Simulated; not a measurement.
Data:

KNbO3 (cubic perovskite, Pm-3m), a = b = c = 3.9865 Å, α = β = γ = 90.00°.

This is the PBEsol-relaxed structure.

Question: All from DFT-PBEsol with PAW potentials, unless another level is named. Estimate the Debye temperature from the elastic constants.

Answer: 713 K.

Question: Next, the elastic constants (relaxed ions, GPa)?

Answer: C11 = 418, C12 = 76.6, C44 = 94.2.

This is a known high-temperature phase of the composition, computed here at zero pressure and temperature. The PBEsol relaxation kept the symmetry of its start; its stability against distortions is not shown here. No spin polarisation was allowed.

Potentials: the later of the program's two PAW sets.
